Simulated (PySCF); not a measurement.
Data sheet of C5H5F (SMILES FC1C=CC=C1)

| quantity | value | level | conditions |
|---|---|---|---|
| dipole moment | 1.72 D | PBE/def2-TZVP, PySCF | [1] |
| dipole moment | 1.85 D | PBE0/def2-TZVP, PySCF | [1] |
| highest occupied level | -5.69 eV | PBE/def2-TZVP, PySCF | [1] |
| highest occupied level | -6.73 eV | PBE0/def2-TZVP, PySCF | [1] |
| mean static polarisability | 55.7 bohr³ | PBE/def2-TZVP, PySCF | [1] |
| mean static polarisability | 54.4 bohr³ | PBE0/def2-TZVP, PySCF | [1] |
| orbital gap | 3.37 eV | PBE/def2-TZVP, PySCF | [1] |
| orbital gap | 5.37 eV | PBE0/def2-TZVP, PySCF | [1] |

[1] gas phase, geometry B3LYP-D3(BJ)/def2-SVP.

Each value carries the errors of the level beside it; levels differ from row to row.
